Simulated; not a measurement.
SrZrO₃:
```
SrZrO3
1.0
    2.90280     1.67593     4.70903
   -2.90280     1.67593     4.70903
    0.00000    -3.35186     4.70903
Sr Zr O
2 2 6
Cartesian
  0.00000   0.00000   3.77167
  0.00000   0.00000  10.83522
  0.00000   0.00000   0.16427
  0.00000   0.00000   7.22782
  1.63643   0.47513   5.98839
 -1.22968   1.17962   5.98839
 -0.40674  -1.65475   5.98839
  0.40674   1.69711   8.34290
 -1.67311  -0.49631   8.34290
  1.26637  -1.20080   8.34290
```

x, y and z are the axes in which the lattice vectors are written.

Q: Give the high-frequency dielectric tensor and the Born effective charge tensors of the independent atoms from DFPT, PBEsol in a plane-wave PAW code.

A: 
ε∞:
```
4.70  0.00  0.00
0.00  4.70  0.00
0.00  0.00  4.55
```
Z* of atom 1 (Sr), rows: field, columns: displacement, in e:
```
 2.56  -0.03   0.00
 0.03   2.56   0.00
 0.00   0.00   2.37
```
Z* of atom 3 (Zr), rows: field, columns: displacement, in e:
```
 6.00   0.46   0.00
-0.46   6.00   0.00
 0.00   0.00   5.74
```
Z* of atom 5 (O), rows: field, columns: displacement, in e:
```
-3.26  -0.76   1.12
-0.75  -2.45   0.69
 1.17   0.74  -2.70
```

Space group R3c. The start of the workflow was typed in or built on a structure type; neither database checked (COD, Materials Project) lists it. COD files the formula under space group No. 62, 63, 221. Its standing as an ambient phase is unchecked. The cell was relaxed with PBEsol under the symmetry of its start; whether a distortion lowers the energy is not shown. The run is not spin-polarised. Spin–orbit coupling is left out wherever it is not named.

Potentials: the earlier of the program's two PAW sets. The files were generated under PBE; for other functionals the program regenerates the frozen cores, and for LDA and PBEsol the local potential too.
